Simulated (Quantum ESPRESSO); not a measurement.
Field gradients of SnSeS from the PAW reconstruction of the field gradient on a scalar-relativistic PBE ground state (a modified build of Quantum ESPRESSO, JTH datasets), 20 Ha, k-mesh 7×7×4 through Γ:

```
SnSSe
1.0
    3.76020     0.00000     0.00000
   -1.88010     3.25643     0.00000
    0.00000     0.00000     6.36403
Sn Se S
1 1 1
Direct
  0.33333   0.66667   0.00765
  0.00000   0.00000   0.75771
  0.66667   0.33333   0.23464
```
Geometry: a computed entry of the Materials Project; it was not checked against measured cells. It is SnSeS in P3m1; whether this form has been observed was not checked. Stability against distortions was not tested. Forces on the atoms reach 0.25 eV/Å at this level. The layers lie 3.3 Å apart; this gap hangs on dispersion, and neither it nor the stacking was checked against the measured crystal.

Vzz is the sum of three terms, each taken along its main axis: the smooth valence density, the ions (nucleus and frozen core) with the augmentation charges of all other spheres, and the all-electron minus smooth density in the atom's own sphere. The split hangs on the datasets.  Cores are frozen. Against all-electron runs on small test molecules, this scheme's |Vzz| missed by −3 % on S. Sn, Se had no test against all-electron runs. Spin–orbit coupling is left out, a limit on Sn.

| site | smooth valence density | ions and other spheres | own sphere | Vzz (a.u.) |
|---|---|---|---|---|
| Sn (atom 1) | 0.136 | -0.137 | ___ | ___ |
| Se (atom 2) | -0.016 | 0.003 | ___ | ___ |
| S (atom 3) | -0.007 | -0.034 | ___ | ___ |

Q: What belongs in the gaps?

A: 
- Sn (atom 1), own sphere: 0.075
- Sn (atom 1), Vzz (a.u.): 0.075
- Se (atom 2), own sphere: -0.580
- Se (atom 2), Vzz (a.u.): -0.593
- S (atom 3), own sphere: -0.579
- S (atom 3), Vzz (a.u.): -0.619
